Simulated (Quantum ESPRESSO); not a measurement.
# Al6MgGaSP7: input and log of a self-consistent run

Computed values, not a measurement. The program is pw.x of Quantum ESPRESSO 7.5 (plane-wave density functional theory). The cell is made up: 16 atoms on a doubled zincblende/diamond lattice, with randomly drawn elements, strain and displacements, not relaxed. PseudoDojo standard norm-conserving files (v0.5 for PBE, v0.4.1 for LDA and PBEsol) set the functional; there is no spin polarisation, spin-orbit coupling or dispersion term, and the masses in the input are unused placeholders.

Input:

```
&control calculation='scf', pseudo_dir='./dojo.nc.sr.pbe.v0_5.standard.upf', outdir='./o', disk_io='low', tprnfor=.true., tstress=.true. /
&system ibrav=0, nat=16, ntyp=5, nbnd=47, ecutwfc=105.61755193, nosym=.true., tot_charge=0,
 occupations='smearing', smearing='fd', degauss=0.0018374661
/
&electrons conv_thr=7.350e-09, electron_maxstep=60, /
ATOMIC_SPECIES
Al 1.0 Al.upf
Ga 1.0 Ga.upf
Mg 1.0 Mg.upf
P 1.0 P.upf
S 1.0 S.upf
CELL_PARAMETERS angstrom
5.6664 -0.063 0.0419
-0.063 5.5874 0.0549
0.0838 0.1098 11.1476
ATOMIC_POSITIONS angstrom
Al -0.0103 0.0084 0.0182
Al -0.0236 2.7669 2.8231
Mg 2.8646 -0.0678 2.8319
Al 2.7622 2.7118 -0.0112
Al 0.0546 0.0474 5.5192
Ga 0.0602 2.9488 8.3701
Al 2.9342 0.0463 8.3402
Al 2.8245 2.8356 5.5605
S 1.3716 1.3988 1.3447
P 1.3573 4.2627 4.1337
P 4.3267 1.3916 4.2727
P 4.2367 4.1546 1.4745
P 1.4245 1.4446 6.965
P 1.5037 4.2567 9.822
P 4.2931 1.4436 9.8256
P 4.2717 4.158 6.9984
K_POINTS automatic
6 6 4 1 1 1
```

The log is shortened where brackets say so; the opening notice, blank lines, dates and the lines on written files are dropped, and the path of the files is cut. It prints rydbergs, bohrs and kilobars, and counts compression as positive stress. With no partly filled state, the Fermi energy that it prints is only some level between the filled and the empty states on the mesh, and need not lie in the true gap.

```
     Program PWSCF v.7.5
     Parallel version (MPI & OpenMP), running on       4 processor cores
     Number of MPI processes:                 4
     Threads/MPI process:                     1
     [start-up lines left out]
     bravais-lattice index     =            0
     lattice parameter (alat)  =      10.7089  a.u.
     unit-cell volume          =    2381.0780 (a.u.)^3
     number of atoms/cell      =           16
     number of atomic types    =            5
     number of electrons       =        82.00
     number of Kohn-Sham states=           47
     kinetic-energy cutoff     =     105.6176  Ry
     charge density cutoff     =     422.4702  Ry
     scf convergence threshold =      7.3E-09
     mixing beta               =       0.7000
     number of iterations used =            8  plain     mixing
     Exchange-correlation= PBE
                           (   1   4   3   4   0   0   0)
     [axes and pseudopotential details left out]
   Cartesian axes
     site n.     atom                  positions (alat units)
         1        Al     tau(   1) = (  -0.0018176   0.0014823   0.0032116  )
         2        Al     tau(   2) = (  -0.0041645   0.4882559   0.4981732  )
         3        Mg     tau(   3) = (   0.5054964  -0.0119642   0.4997260  )
         4        Al     tau(   4) = (   0.4874265   0.4785328  -0.0019764  )
         5        Al     tau(   5) = (   0.0096349   0.0083644   0.9739355  )
         6        Ga     tau(   6) = (   0.0106231   0.5203546   1.4770143  )
         7        Al     tau(   7) = (   0.5177782   0.0081702   1.4717381  )
         8        Al     tau(   8) = (   0.4984202   0.5003789   0.9812234  )
         9        S      tau(   9) = (   0.2420369   0.2468367   0.2372900  )
        10        P      tau(  10) = (   0.2395135   0.7522095   0.7294458  )
        11        P      tau(  11) = (   0.7635032   0.2455661   0.7539742  )
        12        P      tau(  12) = (   0.7476215   0.7331339   0.2601949  )
        13        P      tau(  13) = (   0.2513718   0.2549187   1.2290659  )
        14        P      tau(  14) = (   0.2653477   0.7511507   1.7332212  )
        15        P      tau(  15) = (   0.7575740   0.2547422   1.7338565  )
        16        P      tau(  16) = (   0.7537977   0.7337338   1.2349598  )
     number of k points=    72  Fermi-Dirac smearing, width (Ry)=  0.0018
                       cart. coord. in units 2pi/alat
        k(    1) = (   0.0838252   0.0848543   0.0620781), wk =   0.0277778
        k(    2) = (   0.0828713   0.0835946   0.1891857), wk =   0.0277778
     [further k points left out]
     Dense  grid:   349157 G-vectors     FFT dimensions: (  72,  72, 144)
     Estimated max dynamical RAM per process >       1.13 GB
     Estimated total dynamical RAM >       4.25 GB
     Initial potential from superposition of free atoms
     starting charge      81.9808, renormalised to      82.0000
     Starting wfcs are   70 randomized atomic wfcs
     total cpu time spent up to now is       18.5 secs
     per-process dynamical memory:   961.9 Mb
     Self-consistent Calculation
     iteration #  1     ecut=   105.62 Ry     beta= 0.70
     Davidson diagonalization with overlap
     ethr =  1.00E-02,  avg # of iterations =  4.0
     total cpu time spent up to now is       55.7 secs
     total energy              =    -418.93273238 Ry
     estimated scf accuracy    <       0.82934470 Ry
     iteration #  2     ecut=   105.62 Ry     beta= 0.70
     Davidson diagonalization with overlap
     ethr =  1.01E-03,  avg # of iterations =  4.5
     total cpu time spent up to now is       93.1 secs
     total energy              =    -419.10777958 Ry
     estimated scf accuracy    <       0.34543540 Ry
     iteration #  3     ecut=   105.62 Ry     beta= 0.70
     Davidson diagonalization with overlap
     ethr =  4.21E-04,  avg # of iterations =  6.0
     total cpu time spent up to now is      136.0 secs
     total energy              =    -419.16289569 Ry
     estimated scf accuracy    <       0.24752874 Ry
     iteration #  4     ecut=   105.62 Ry     beta= 0.70
     Davidson diagonalization with overlap
     ethr =  3.02E-04,  avg # of iterations =  4.7
     total cpu time spent up to now is      173.2 secs
     total energy              =    -419.20781019 Ry
     estimated scf accuracy    <       0.00538086 Ry
     iteration #  5     ecut=   105.62 Ry     beta= 0.70
     Davidson diagonalization with overlap
     c_bands:  1 eigenvalues not converged
     c_bands:  1 eigenvalues not converged
     c_bands:  1 eigenvalues not converged
     c_bands:  1 eigenvalues not converged
     c_bands:  1 eigenvalues not converged
     c_bands:  1 eigenvalues not converged
     c_bands:  1 eigenvalues not converged
     c_bands:  1 eigenvalues not converged
     ethr =  6.56E-06,  avg # of iterations = 17.1
     total cpu time spent up to now is      238.9 secs
     total energy              =    -419.20912262 Ry
     estimated scf accuracy    <       0.00757221 Ry
     [iterations 6 to 9 left out]
     iteration # 10     ecut=   105.62 Ry     beta= 0.70
     Davidson diagonalization with overlap
     ethr =  1.69E-08,  avg # of iterations =  2.0
     total cpu time spent up to now is      425.8 secs
     total energy              =    -419.20996622 Ry
     estimated scf accuracy    <       0.00000053 Ry
     iteration # 11     ecut=   105.62 Ry     beta= 0.70
     Davidson diagonalization with overlap
     ethr =  6.42E-10,  avg # of iterations =  4.0
     total cpu time spent up to now is      469.2 secs
     total energy              =    -419.20996648 Ry
     estimated scf accuracy    <       0.00000025 Ry
     iteration # 12     ecut=   105.62 Ry     beta= 0.70
     Davidson diagonalization with overlap
     ethr =  3.01E-10,  avg # of iterations =  2.0
     total cpu time spent up to now is      502.3 secs
     total energy              =    -419.20996651 Ry
     estimated scf accuracy    <          9.2E-09 Ry
     iteration # 13     ecut=   105.62 Ry     beta= 0.70
     Davidson diagonalization with overlap
     ethr =  1.12E-11,  avg # of iterations =  4.8
     total cpu time spent up to now is      548.6 secs
     total energy              =    -419.20996652 Ry
     estimated scf accuracy    <       0.00000001 Ry
     iteration # 14     ecut=   105.62 Ry     beta= 0.70
     Davidson diagonalization with overlap
     ethr =  1.12E-11,  avg # of iterations =  2.0
     total cpu time spent up to now is      578.9 secs
     End of self-consistent calculation
          k = 0.0838 0.0849 0.0621 ( 43679 PWs)   bands (ev):
   -69.7975 -36.6297 -36.5806 -36.5717  -9.5817  -9.5744  -9.5637  -9.5082
    -9.5054  -8.6834  -6.2630  -5.5701  -4.9985  -4.5957  -4.3365  -4.2324
    -4.1295  -1.0533  -0.9534  -0.5323  -0.0955   0.1685   0.8263   1.1305
     1.4916   1.7924   2.0124   2.1645   2.3102   2.4345   2.5769   2.6877
     2.7243   2.8972   3.1555   3.2550   3.5135   3.7454   4.2467   4.4448
     4.5729   6.4048   6.4954   6.6866   6.9468   7.2316   7.3459
     [levels at the other k points left out]
     the Fermi energy is     5.6060 ev
!    total energy              =    -419.20996652 Ry
     estimated scf accuracy    <          1.4E-09 Ry
     smearing contrib. (-TS)   =      -0.00000000 Ry
     internal energy E=F+TS    =    -419.20996652 Ry
     The total energy is F=E-TS. E is the sum of the following terms:
     one-electron contribution =    -215.09047501 Ry
     hartree contribution      =     140.01191120 Ry
     xc contribution           =    -105.51815974 Ry
     ewald contribution        =    -238.61324297 Ry
     convergence has been achieved in  14 iterations
     Forces acting on atoms (cartesian axes, Ry/au):
     atom    1 type  1   force =    -0.00763064   -0.02014205   -0.02270885
     atom    2 type  1   force =    -0.00732403    0.03263795    0.00268307
     atom    3 type  3   force =     0.03337839    0.04068444   -0.01827317
     atom    4 type  1   force =     0.03507309    0.02637800    0.01119897
     atom    5 type  1   force =     0.00060117   -0.00573039    0.00773353
     atom    6 type  2   force =    -0.00383974   -0.01649227    0.00000333
     atom    7 type  1   force =     0.00467117    0.00137868   -0.00947476
     atom    8 type  1   force =     0.00043964    0.00199763   -0.00627790
     atom    9 type  5   force =    -0.00791533    0.00716343    0.00451171
     atom   10 type  4   force =    -0.03124988   -0.05893102    0.04856598
     atom   11 type  4   force =    -0.01442543    0.00753984   -0.00067876
     atom   12 type  4   force =     0.00897757   -0.04535931   -0.02598092
     atom   13 type  4   force =     0.01358657   -0.00585666    0.01037810
     atom   14 type  4   force =    -0.01988179    0.01921141    0.00033704
     atom   15 type  4   force =     0.00784568   -0.00754545   -0.00837914
     atom   16 type  4   force =    -0.01230645    0.02306575    0.00636176
     Total force =     0.140790     Total SCF correction =     0.000126
     Computing stress (Cartesian axis) and pressure
          total   stress  (Ry/bohr**3)                   (kbar)     P=      -26.08
  -0.00020101   0.00011745  -0.00010091          -29.57       17.28      -14.85
   0.00011745  -0.00017125  -0.00009995           17.28      -25.19      -14.70
  -0.00010091  -0.00009995  -0.00015962          -14.85      -14.70      -23.48
     init_run     :     17.90s CPU     18.44s WALL (       1 calls)
     electrons    :    553.30s CPU    560.45s WALL (       1 calls)
     forces       :      8.65s CPU      8.73s WALL (       1 calls)
     stress       :     28.07s CPU     28.81s WALL (       1 calls)
     [timing details left out]
     PWSCF        :  10m 8.08s CPU  10m16.78s WALL
     JOB DONE.
```

In other units: free energy -5703.642 eV for the cell, pressure -2.61 GPa, largest force component 1.515 eV/Å. This run is the check on a run of the same cell at a cutoff of 1143 eV and k mesh 4 x 4 x 2: rerunning at a cutoff of 1437 eV and k mesh 6 x 6 x 4 moved values by no more than 0.009 eV in energy, 0.02 GPa in stress and 0.006 eV/Å in force.